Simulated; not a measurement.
SiC (rock salt), relaxed with PBE (plane waves, PAW): a = b = c = 4.0554 Å, α = β = γ = 90.00°.

* **ΔH_f (eV/atom)**: 0.53
* **B₀ by P(V) fit (GPa)**: 244

### Question
The same phase is relaxed and computed with PBEsol in the same code. What are the cell and these values now?

### Answer
a = 4.033 Å, b = 4.033 Å, c = 4.033 Å, α = 90.00°, β = 90.00°, γ = 90.00°.

* **ΔH_f (eV/atom)**: 0.39
* **B₀ by P(V) fit (GPa)**: 257

Not the usual ambient phase: SiC, rock salt. All cells were relaxed under the symmetry of their starts (and spin orders); stability against distortions was not tested throughout.

Potentials: the earlier of the program's two PAW sets. The files were generated under PBE; for other functionals the program regenerates the frozen cores, and for LDA and PBEsol the local potential too.

The program is a plane-wave DFT code.

Formation energies count from the lowest solids of the elements computed at the same level, not from gases.
